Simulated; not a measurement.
B6P in space group R-3m (No. 166; B on 18h, B on 18h, P on 6c) under volume change, DFT-PBEsol with PAW potentials, shape and atoms relaxed at each volume.

| V (Å³/atom) | E − E(relaxed) (meV/atom) | P (GPa) | gap on the k-mesh (eV) |
|---|---|---|---|
| 7.882 | 51.7 | 22.83 | 2.37 |
| 8.142 | … | … | … |
| 8.402 | 5.2 | 6.58 | 2.40 |
| 8.662 | 0.0 | 0.00 | 2.40 |
| 8.922 | 4.8 | -5.73 | 2.39 |
| 9.182 | … | … | … |
| 9.441 | 39.1 | -15.02 | 2.36 |

### Question
Fill in the missing entries.

### Answer

- 8.142, E − E(relaxed) (meV/atom): 21.9
- 8.142, P (GPa): 14.14
- 8.142, gap on the k-mesh (eV): 2.39
- 9.182, E − E(relaxed) (meV/atom): 18.2
- 9.182, P (GPa): -10.70
- 9.182, gap on the k-mesh (eV): 2.39

### Question
What does a third-order Birch–Murnaghan fit give for V₀, B₀ and B′?

### Answer
V₀ = 8.66 Å³/atom, B₀ = 204 GPa, B′ = 3.6.

The workflow started from a Materials Project entry (that database holds measured and hypothetical structures alike); the Crystallography Open Database copy checked does not list it. Whether it is the stable phase at ambient conditions was not checked. The PBEsol relaxation kept the symmetry of its start; whether a distortion lowers the energy is not shown.

Potentials: the earlier of the program's two PAW sets. The files were generated under PBE; for other functionals the program regenerates the frozen cores, and for LDA and PBEsol the local potential too.
